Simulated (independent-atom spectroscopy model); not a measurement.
Simulated ion backscattering from a thin film (Rutherford cross sections with L'Ecuyer screening, mean atomic weights, no energy loss or resonances); ideal resolution, and atoms about as light as the ion give no peak. Conditions: 2 MeV ⁴He ions, scattering angle 165°.

Q: Every element of the compound shows at least one peak. Which elements are present, and in what ratio?

```tsv
energy (keV)	relative intensity
305	2.4
1200	100.0
```

In this model the signal per atom, relative to the largest, is 0.0481 for the peak at 305, 1.00 for the peak at 1200.

A: BeP₂. Assignments: 305 Be, 1200 P. Intensity over signal per atom gives Be 2.4/0.0481 ≈ 50, P 100.0/1.00 ≈ 100, in the ratio 1 : 2.
